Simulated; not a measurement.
YSi₂ in space group P6/mmm (No. 191; Y on 1a, Si on 2d) under volume change, plane-wave PAW PBE, shape and atoms relaxed at each volume.

```tsv
V (Å³/atom)	E − E(relaxed) (meV/atom)	P (GPa)
17.496	47.2	9.48
18.073	19.9	5.82
18.650	4.7	2.70
19.227	0.0	0.00
19.803	4.2	-2.31
20.380	16.3	-4.34
20.957	34.9	-5.99
```

Q: What does a third-order Birch–Murnaghan fit give for V₀, B₀ and B′?

A: V₀ = 19.23 Å³/atom, B₀ = 83.0 GPa, B′ = 4.1.

Its axis ratio c/a = 0.97 departs by over 6 % from that of the usual cell of this phase: another minimum, or an error of the functional. The PBE relaxation kept the symmetry of its start; its stability against distortions is not shown here. No spin polarisation was allowed.

Potentials: the later of the program's two PAW sets.
